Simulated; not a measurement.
Relaxed-ion elastic tensor of MgAl$_{2}$O$_{4}$ (spinel, space group No. 227) in GPa (Voigt order), DFT-PBEsol with PAW potentials; density 3.55 g/cm³, 9.51 Å³ per atom.

```csv
,1,2,3,4,5,6
1,265,152,152,0.0,0.0,0.0
2,152,265,152,0.0,0.0,0.0
3,152,152,265,0.0,0.0,0.0
4,0.0,0.0,0.0,142,0.0,0.0
5,0.0,0.0,0.0,0.0,142,0.0
6,0.0,0.0,0.0,0.0,0.0,142
```

### Question
Is the crystal mechanically stable?

### Answer
Yes: the smallest eigenvalue of C is 113 GPa.

### Question
Work out the Voigt, Reuss and Hill averages.

### Answer
K_V = 190, K_R = 190, K_H = 190; G_V = 108, G_R = 88.4, G_H = 98.2 GPa.

### Question
Give Young's modulus, Poisson's ratio, Pugh's ratio and the universal anisotropy index.

### Answer
E = 9KG/(3K + G) = 251 GPa; ν = 0.28; K/G = 1.93 (ductile by the Pugh limit of 1.75); A_U = 5G_V/G_R + K_V/K_R − 6 = 1.11.

### Question
Estimate the sound speeds and the Debye temperature.

### Answer
v_l = √((K + 4G/3)/ρ) = 9510 m/s, v_t = √(G/ρ) = 5260 m/s, mean 5860 m/s; Θ = (h/k)(3n/4πV)^(1/3) v_m = 824 K.

### Question
Give the Zener ratio and Young's modulus along [100], [110] and [111].

### Answer
A = 2C44/(C11 − C12) = 2.53; 1/E = S11 − 2(S11 − S12 − S44/2)Γ with Γ = 0, 1/4, 1/3 gives 154, 262, 342 GPa.

### Question
Solve the Christoffel equation for the three sound speeds along [100], [110], [111].

### Answer
Eigenvalues of C_ijkl n_j n_l equal ρv². In km/s, slowest first: [100] 6.33, 6.33, 8.64; [110] 3.98, 6.33, 9.94; [111] 4.89, 4.89, 10.34.

Space group Fd-3m (spinel). The PBEsol relaxation kept the symmetry of its start; phonons on a q-mesh show no instability.

Potentials: the earlier of the program's two PAW sets. The files were generated under PBE; for other functionals the program regenerates the frozen cores, and for LDA and PBEsol the local potential too.
